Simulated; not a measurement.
Na (bcc (W type), Im-3m) at seven volumes, plane-wave PAW PBEsol, scaled uniformly. One row is withheld.

```
V (Å³/atom)  P (GPa)
-----------  -------
33.024          0.88
34.113          0.55
35.202          0.25
36.290          0.00
37.379         -0.22
38.468             ?
39.557         -0.58
```

### Question
Fit the shown pressures and predict the withheld one.

### Answer
Third-order Birch–Murnaghan: P = (3/2)B₀(x^(7/2) − x^(5/2))[1 + (3/4)(B′ − 4)(x − 1)] with x = (V₀/V)^(2/3). Least squares on the six rows gives V₀ = 36.291 Å³/atom, B₀ = 7.877 GPa, B′ = 3.64. At V = 38.468, x = 0.9619 and P = -0.41 GPa. The run itself gave -0.41 GPa.

The PBEsol relaxation kept the symmetry of its start.

Potentials: the earlier of the program's two PAW sets. The files were generated under PBE; for other functionals the program regenerates the frozen cores, and for LDA and PBEsol the local potential too.
